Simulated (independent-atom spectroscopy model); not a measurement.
# Pr₄S₃NCl₃: ion backscattering

Material: Pr₄S₃NCl₃, density 4.844 g/cm³ (from a DFT-relaxed cell). Calculated for a thin film: kinematic factor at the mean atomic weight, Rutherford cross section in the laboratory frame with L'Ecuyer screening, area = atoms × cross section. Energy loss, isotope splitting and nuclear resonances are left out, resolution is ideal, and atoms about as light as the ion give no peak.

Input settings:

```yaml
task: "rbs"
elements: ["Pr", "S", "N", "Cl"]
counts: [4, 3, 1, 3]
density: 4.844   # g/cm^3
ion: "He"
ion_energy: 1.5   # MeV
scattering_angle: 160   # deg
```

Conditions: 1.5 MeV ⁴He ions, scattering angle 160°.

```
energy (keV)  assignment  relative intensity  kinematic factor  cross section (b/sr)
         479           N                0.30            0.3194                 0.102
         922           S                 5.4            0.6145                 0.607
         966          Cl                 6.2            0.6441                 0.689
        1343          Pr               100.0            0.8956                  8.38
```

Problem. How do the shares of the listed intensity compare with the atomic fractions?

Solution. Pr: 89.4 % of the intensity, 36.4 % of the atoms; Cl: 5.5 % of the intensity, 27.3 % of the atoms; S: 4.9 % of the intensity, 27.3 % of the atoms; N: 0.3 % of the intensity, 9.1 % of the atoms. The Rutherford cross section grows roughly as Z².
